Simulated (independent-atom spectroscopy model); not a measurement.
Angle-resolved photoemission from 0.55 nm Au on SiC

Model calculation of the angle-resolved photoelectron peak ratio of a uniform film on a substrate, with effective attenuation lengths from TPP-2M inelastic mean free paths (nominal band gaps) corrected for elastic scattering by the single-scattering albedo, Dirac-Hartree-Slater cross sections, magic-angle geometry in the dipole approximation. Angles are from the surface normal. Film Au (18.3 g/cm³) on SiC (3.21 g/cm³), photon energy 1486.7 eV, peaks Au 4d5/2 (film) and C 1s (substrate).

Attenuation lengths: 1.07 nm for the film peak in the film, 1.11 nm for the substrate peak in the film and 2.32 nm in the substrate.

The ratio is R = R∞·[1 − exp(−d/(L_f cos θ))]/exp(−d/(L_s cos θ)), with L_f and L_s the first two lengths and R∞ = 6.370 the ratio of the bulk signals, which holds the third.

```
emission angle (°)  film/substrate ratio
                 0                  4.21
                10                  4.29
                20                  4.55
                30                  5.06
                40                  5.95
                45                  6.64
                50                  7.59
                55                  8.96
```
